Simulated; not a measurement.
A geometry of MgZn2 away from equilibrium: the start of the relaxation of a monoclinic (C2/m) database structure of MgZn2 (Materials Project), not the hexagonal Laves phase in which the compound is known. Level of theory: PBEsol (plane waves to 420 eV, PAW, scalar-relativistic). Γ-centred k-mesh 11×11×5 on the run's cell (coarser than for final values), Fermi–Dirac smearing 0.05 eV.

```xyz
6
Lattice="5.3196 -1.4726 0.0000 5.3196 1.4726 0.0000 -1.6923 0.0000 6.4188" Properties=species:S:1:pos:R:3 pbc="T T T"
Mg     4.6992     0.0000     1.3179
Mg     4.2478     0.0000     5.1009
Zn     1.8603     0.0000     0.9137
Zn     7.0868     0.0000     5.5051
Zn     8.2749     0.0000     3.0084
Zn     0.6721     0.0000     3.4104
```

### Question
What forces act on the atoms (eV/Å)?

### Answer
```json
[
 {"atom": "Mg1", "Fx": "0.00", "Fy": "0.00", "Fz": "0.16"},
 {"atom": "Mg2", "Fx": "0.00", "Fy": "0.00", "Fz": "-0.16"},
 {"atom": "Zn3", "Fx": "0.10", "Fy": "0.00", "Fz": "0.03"},
 {"atom": "Zn4", "Fx": "-0.10", "Fy": "0.00", "Fz": "-0.03"},
 {"atom": "Zn5", "Fx": "-0.16", "Fy": "0.00", "Fz": "0.01"},
 {"atom": "Zn6", "Fx": "0.16", "Fy": "0.00", "Fz": "-0.01"}
]
```

### Question
What is the pressure?

### Answer
-2.7 GPa, compression positive.

No spin polarisation in the result.

The run could not lose the symmetry of its start; a randomly shaken copy of 6 atoms returns to the structure that the relaxation ends in, not to the geometry above.

The relaxation started from an entry of Materials Project.
